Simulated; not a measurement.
CsH:
```cif
data_H4Cs4
_chemical_formula_sum 'Cs4 H4'
_space_group_name_H-M_alt 'Fm-3m'
_space_group_IT_number 225
_space_group_name_Hall '-F 4 2 3'
_cell_length_a 6.43391
_cell_length_b 6.43391
_cell_length_c 6.43391
_cell_angle_alpha 90.000
_cell_angle_beta 90.000
_cell_angle_gamma 90.000
loop_
_atom_site_label
_atom_site_type_symbol
_atom_site_symmetry_multiplicity
_atom_site_Wyckoff_symbol
_atom_site_fract_x
_atom_site_fract_y
_atom_site_fract_z
_atom_site_occupancy
Cs1 Cs 4 a 0.00000 0.00000 0.00000 1
H1 H 4 b 0.50000 0.50000 0.50000 1
```
(The calculation used a cell of 2 atoms; values per cell refer to that cell.)

Relaxed with PBE.

Q: Which orbitals make up the states near the band edges in PBE (plane waves, PAW)?

A: Top 1 eV of the valence band: H 1s 80 %, Cs 6s 12 %. Bottom 1 eV of the conduction band: Cs 6s 54 %, outside the projected shells 40 %. Projections are on Löwdin-orthogonalised atomic valence shells; empty p or d shells of many metals are not among them.

Q: Tabulate the density of states.

A: States/eV per cell of 2 atoms, in 0.25 eV bins, energy from the valence-band maximum.

| E (eV) | total | H 1s | Cs 6s | Cs 5p |
|---|---|---|---|---|
| -7.85 | 1.97 | 0.00 | 0.00 | 1.97 |
| -7.60 | 0.00 | 0.00 | 0.00 | 0.00 |
| -7.35 | 0.00 | 0.00 | 0.00 | 0.00 |
| -7.10 | 0.00 | 0.00 | 0.00 | 0.00 |
| -6.85 | 0.00 | 0.00 | 0.00 | 0.00 |
| -6.60 | 0.00 | 0.00 | 0.00 | 0.00 |
| -6.35 | 0.00 | 0.00 | 0.00 | 0.00 |
| -6.10 | 0.00 | 0.00 | 0.00 | 0.00 |
| -5.85 | 0.00 | 0.00 | 0.00 | 0.00 |
| -5.60 | 0.00 | 0.00 | 0.00 | 0.00 |
| -5.35 | 0.00 | 0.00 | 0.00 | 0.00 |
| -5.10 | 0.00 | 0.00 | 0.00 | 0.00 |
| -4.85 | 0.00 | 0.00 | 0.00 | 0.00 |
| -4.60 | 0.00 | 0.00 | 0.00 | 0.00 |
| -4.35 | 0.00 | 0.00 | 0.00 | 0.00 |
| -4.10 | 0.00 | 0.00 | 0.00 | 0.00 |
| -3.85 | 0.00 | 0.00 | 0.00 | 0.00 |
| -3.60 | 0.00 | 0.00 | 0.00 | 0.00 |
| -3.35 | 0.00 | 0.00 | 0.00 | 0.00 |
| -3.10 | 0.00 | 0.00 | 0.00 | 0.00 |
| -2.85 | 0.00 | 0.00 | 0.00 | 0.00 |
| -2.60 | 0.00 | 0.00 | 0.00 | 0.00 |
| -2.35 | 0.00 | 0.00 | 0.00 | 0.00 |
| -2.10 | 0.00 | 0.00 | 0.00 | 0.00 |
| -1.85 | 0.00 | 0.00 | 0.00 | 0.00 |
| -1.60 | 0.03 | 0.02 | 0.02 | 0.00 |
| -1.35 | 0.18 | 0.08 | 0.08 | 0.01 |
| -1.10 | 0.44 | 0.25 | 0.15 | 0.02 |
| -0.85 | 1.89 | 1.39 | 0.34 | 0.06 |
| -0.60 | 3.01 | 2.45 | 0.31 | 0.11 |
| -0.35 | 2.05 | 1.73 | 0.16 | 0.09 |
| -0.10 | 0.40 | 0.35 | 0.02 | 0.02 |
| 0.15 | 0.00 | 0.00 | 0.00 | 0.00 |
| 0.40 | 0.00 | 0.00 | 0.00 | 0.00 |
| 0.65 | 0.00 | 0.00 | 0.00 | 0.00 |
| 0.90 | 0.00 | 0.00 | 0.00 | 0.00 |
| 1.15 | 0.00 | 0.00 | 0.00 | 0.00 |
| 1.40 | 0.00 | 0.00 | 0.00 | 0.00 |
| 1.65 | 0.00 | 0.00 | 0.00 | 0.00 |
| 1.90 | 0.00 | 0.00 | 0.00 | 0.00 |
| 2.15 | 0.00 | 0.00 | 0.00 | 0.00 |
| 2.40 | 0.06 | 0.00 | 0.05 | 0.00 |
| 2.65 | 0.36 | 0.01 | 0.24 | 0.00 |
| 2.90 | 0.62 | 0.03 | 0.37 | 0.01 |
| 3.15 | 0.98 | 0.05 | 0.51 | 0.01 |
| 3.40 | 2.29 | 0.08 | 0.79 | 0.02 |
| 3.65 | 2.25 | 0.08 | 0.54 | 0.01 |
| 3.90 | 0.80 | 0.05 | 0.16 | 0.00 |
| 4.15 | 1.22 | 0.06 | 0.22 | 0.01 |
| 4.40 | 3.25 | 0.07 | 0.43 | 0.02 |
| 4.65 | 2.62 | 0.05 | 0.29 | 0.01 |
| 4.90 | 1.33 | 0.03 | 0.14 | 0.00 |
| 5.15 | 1.35 | 0.01 | 0.07 | 0.00 |
| 5.40 | 2.45 | 0.00 | 0.03 | 0.00 |
| 5.65 | 2.50 | 0.06 | 0.06 | 0.00 |
| 5.90 | 1.41 | 0.03 | 0.04 | 0.00 |
| 6.15 | 1.21 | 0.02 | 0.03 | 0.00 |
| 6.40 | 1.70 | 0.08 | 0.10 | 0.00 |
| 6.65 | 1.87 | 0.09 | 0.12 | 0.00 |
| 6.90 | 2.41 | 0.09 | 0.15 | 0.00 |
| 7.15 | 2.72 | 0.09 | 0.15 | 0.00 |

The workflow started from an entry of the Crystallography Open Database (COD). Whether it is the stable phase at ambient conditions was not checked. Symmetry was held in the PBE relaxation; whether a distortion lowers the energy is not shown. Spin–orbit coupling is left out wherever it is not named.

Potentials: the later of the program's two PAW sets.
